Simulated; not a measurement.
NbP4Si2:
```
CELL_PARAMETERS angstrom
      3.53381     0.00000     0.00000
     -1.76691     3.06037     0.00000
      0.00000     0.00000    45.00000
ATOMIC_POSITIONS crystal
  P  0.33333 0.66667 0.39520
  Si 0.66667 0.33333 0.41728
  P  0.66667 0.33333 0.46693
  Nb 0.00000 0.00000 0.50000
  P  0.66667 0.33333 0.53307
  Si 0.66667 0.33333 0.58272
  P  0.33333 0.66667 0.60480
```
Free-standing layer in the xy plane with vacuum along z and no interaction between images.

Relaxed with PBE. Special points in fractions of this cell's reciprocal vectors: Γ (0.000, 0.000, 0.000); M (0.500, 0.000, 0.000); K (0.333, 0.333, 0.000).

Problem. List the band energies nearest the Fermi level at these points for PBE with spin–orbit coupling (plane waves, PAW).

Solution. In eV from the Fermi level; about four levels below and three above (degenerate sets whole), none deeper than 8.9 eV; points with the same levels are listed once.

```
k                    below                          above
-  -----------------------  -----------------------------
Γ  -0.59 -0.59 -0.53 -0.53  0.34 0.34 2.82 2.82 2.82 2.82
M  -0.36 -0.36 -0.27 -0.27            1.47 1.47 1.57 1.57
K  -1.56 -1.56 -1.40 -1.39            0.83 0.94 1.75 1.75
```

Space group P-6m2 (MA2Z4 (prismatic core, outer Z over the empty site)-type). The layer was typed in or built on a layer type; whether it exists free-standing was not checked. The cell was relaxed with PBE under the symmetry of its start; whether a distortion lowers the energy is not shown. The workflow began spin-polarised and lost its moments. The levels are those of the non-magnetic state. The cell computed holds one Nb atom, so antiferromagnetic order between Nb atoms was not within reach.

Potentials: the later of the program's two PAW sets.
